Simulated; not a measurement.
The relaxed structure here is a generated cell of CdRuO3: the first start was made by placing the elements on the sites of a structure type, and the end was not matched to a known phase here, so it may be hypothetical.

One stationary structure of CdRuO₃. Space group Pnma (No. 62), AFLOW prototype AB3C_oP20_62_c_cd_a (as in CaTiO3). Calculation: r2SCAN (plane waves to 500 eV, PAW, scalar-relativistic).

```xyz
20
Lattice="5.4356 0.0000 0.0000 0.0000 7.6579 0.0000 0.0000 0.0000 5.3750" Properties=species:S:1:pos:R:3 pbc="T T T"
Cd     2.4523     1.9145     5.3053
Cd     5.1701     1.9145     2.7573
Cd     2.9833     5.7434     0.0697
Cd     0.2655     5.7434     2.6178
Ru     0.0000     0.0000     0.0000
Ru     2.7178     3.8290     2.6875
Ru     0.0000     3.8290     0.0000
Ru     2.7178     0.0000     2.6875
O      0.1842     1.9145     0.5866
O      2.9020     1.9145     2.1009
O      5.2514     5.7434     4.7884
O      2.5336     5.7434     3.2741
O      1.6167     4.2519     1.0679
O      4.3345     7.2350     1.6196
O      3.8189     0.4229     4.3071
O      1.1011     3.4060     3.7554
O      3.8189     3.4060     4.3071
O      1.1011     0.4229     3.7554
O      1.6167     7.2350     1.0679
O      4.3345     4.2519     1.6196
```

* **Volume per atom**: 11.19 Å³
* **Band gap**: no gap: a half-metal at this level (one spin channel is gapped at the Fermi level)
* **Density of states at the Fermi level**: about 0.22 states/eV/atom (0.05 eV Fermi–Dirac broadening, 7×5×7 k-mesh)
* **Magnetic moment**: net 0.40 μB/atom, ferromagnetic
* **Shortest distances**: O–Ru 1.98 Å; Cd–O 2.22 Å; O–O 2.77 Å; Cd–Ru 3.11 Å
* **k-mesh**: 7×5×7

Spin state reached: ferromagnetic (net 0.40 μB/atom); other spin orders were not run from this start. No Hubbard U is applied.

The run could not lose the symmetry of its start, so the end can be a saddle point.
